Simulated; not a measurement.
BC$_{3}$:
```yaml
crystal:
  lattice:
    - [5.17115, 0.00000, 0.00000]
    - [-2.58557, 4.47835, 0.00000]
    - [0.00000, 0.00000, 26.00000]
  atoms:
    - { symbol: C, position: [0.31733, 0.15867, 0.50000] }
    - { symbol: C, position: [0.15867, 0.31733, 0.50000] }
    - { symbol: C, position: [0.84133, 0.15867, 0.50000] }
    - { symbol: C, position: [0.68267, 0.84133, 0.50000] }
    - { symbol: C, position: [0.84133, 0.68267, 0.50000] }
    - { symbol: C, position: [0.15867, 0.84133, 0.50000] }
    - { symbol: B, position: [0.33333, 0.66667, 0.50000] }
    - { symbol: B, position: [0.66667, 0.33333, 0.50000] }
```
Free-standing layer in the xy plane with vacuum along z and no interaction between images.

In-plane strain on the PBE-relaxed layer, atoms relaxed; PBE (plane waves, PAW). Band edges on the k-mesh, from the upper vacuum level. Strained cells keep their symmetry and size, so buckling under compression is not allowed; words on stability below refer to the unstrained layer.

```tsv
strain x / y (%)	ΔE (meV/atom)	tension xx (N/m)	tension yy (N/m)	VBM (eV)	CBM (eV)
-4 / -4	102.0	-15.49	-15.49	-5.12	-4.85
-2 / -2	24.2	-7.01	-7.01	-5.36	-4.88
-1 / 0	2.5	-2.75	-0.52	-5.46	-4.92
0 / 0	0.0	0.00	0.00	-5.57	-4.91
1 / 0	2.4	2.60	0.48	-5.57	-4.95
2 / 2	21.7	5.74	5.74	-5.75	-4.92
4 / 4	82.5	10.40	10.40	-5.91	-4.93
```

Space group P6/mmm (BC3-type). The layer was typed in or built on a layer type; whether it exists free-standing was not checked. It is flat by the symmetry kept. The cell was relaxed with PBE under the symmetry of its start; its stability against distortions is not shown here.

Potentials: the later of the program's two PAW sets.

Edges and masses are those of Kohn–Sham bands, whose gap is no quasiparticle gap.
